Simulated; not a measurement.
**Computed properties of SrNbNO$_{2}$**

SrNbNO2:
```yaml
crystal:
  lattice:
    - [4.00982, 0.00000, 0.00000]
    - [0.00000, 4.00982, 0.00000]
    - [0.00000, 0.00000, 4.06041]
  atoms:
    - { symbol: Sr, position: [0.00000, 0.00000, 0.00000] }
    - { symbol: Nb, position: [0.50000, 0.50000, 0.50000] }
    - { symbol: N, position: [0.50000, 0.50000, 0.00000] }
    - { symbol: O, position: [0.50000, 0.00000, 0.50000] }
    - { symbol: O, position: [0.00000, 0.50000, 0.50000] }
```

Space group P4/mmm (No. 123); conventional cell a = b = 4.010 Å, c = 4.060 Å, α = β = γ = 90.00°.

Method: DFT-PBEsol with PAW potentials. Geometry: relaxed at this level of theory. Other levels are named where they apply.

### Cell and energy

- Volume per atom: 13.06 Å³
- Density: 5.76 g/cm³
- Formation energy from the elements (no fitted shifts): -2.28 eV/atom

### Electronic structure

- Electronic character = no gap, with almost no states at the Fermi level (zero-gap or semimetallic)
- Density of states at the Fermi level = 0.01 states/eV per atom (mean over ±0.08 eV)
- HSE06 gap on the PBEsol cell = 1.05 eV (a hybrid on a coarse mesh can open a false gap in a semimetal)
- Gap with spin–orbit coupling = none (metallic)

### Mechanics

Bulk modulus (Birch–Murnaghan fit): 195 GPa
Pressure derivative B′: 4.3
Elastic constants (relaxed ions, GPa): C11 = 391, C12 = 93.7, C13 = 94.4, C33 = 414, C44 = 101, C66 = 97.6
Mechanical stability: stable (all eigenvalues of C positive)
Hill bulk and shear moduli: 196 and 118 GPa
Young's modulus: 295 GPa
Poisson's ratio: 0.25
Debye temperature from the elastic constants: 635 K

### Phonons

- Highest zone-centre frequency = 576 cm⁻¹
- Zone-centre stability = unstable, softest mode 329i cm⁻¹

The workflow started from a Materials Project entry (that database holds measured and hypothetical structures alike); the Crystallography Open Database copy checked does not list it. With N and O taken as one species the cell has the higher symmetry Pm-3m, so it may be an ordered model of a mixed-site phase. Whether it is the stable phase at ambient conditions was not checked. Symmetry was held in the PBEsol relaxation. No spin polarisation was allowed. As this level gives no gap, shear constants depend on the k-mesh and smearing (Fermi–Dirac, 0.1 eV here). As this level gives no gap, phonon frequencies hold no LO–TO term and depend on the k-mesh and smearing (Fermi–Dirac, 0.1 eV here). The references are the lowest solids computed at this level, not always the standard phases (solids in place of the gases). Spin–orbit coupling is left out wherever it is not named.

Potentials: the later of the program's two PAW sets.
